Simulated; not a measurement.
In2OS2:
```yaml
crystal:
  lattice:
    - [3.65572, 0.00000, 0.00000]
    - [-1.82786, 3.16595, 0.00000]
    - [0.00000, 0.00000, 38.00000]
  atoms:
    - { symbol: S, position: [0.33333, 0.66667, 0.42163] }
    - { symbol: In, position: [0.66667, 0.33333, 0.45506] }
    - { symbol: S, position: [0.66667, 0.33333, 0.51723] }
    - { symbol: In, position: [0.00000, 0.00000, 0.56149] }
    - { symbol: O, position: [0.33333, 0.66667, 0.57837] }
```
Free-standing layer in the xy plane with vacuum along z and no interaction between images.

Relaxed with r²SCAN+D4.

Task: All from plane-wave PAW r²SCAN+D4, unless another level is named. Give the ionisation potential (Kohn–Sham).

Result: 6.46 from the upper, 5.70 eV from the lower vacuum level.

Task: What about the hole effective mass, in the valley at Γ?

Result: band 1: 4.4 mₑ; band 2: 0.32 mₑ.

Task: What about the hole effective mass with spin–orbit coupling, in the valley at Γ?

Result: 0.58 mₑ.

Space group P3m1 (polar In2Se3 (zinc-blende-like, planes S-In-S-In-O)-type). The layer was typed in or built on a layer type; whether it exists free-standing was not checked. Symmetry was held in the r²SCAN+D4 relaxation; its stability against distortions is not shown here. Scalar-relativistic: spin–orbit coupling is off unless named, which matters more the heavier the elements.

Potentials: the later of the program's two PAW sets.

Edges and masses are those of Kohn–Sham bands, whose gap is no quasiparticle gap.
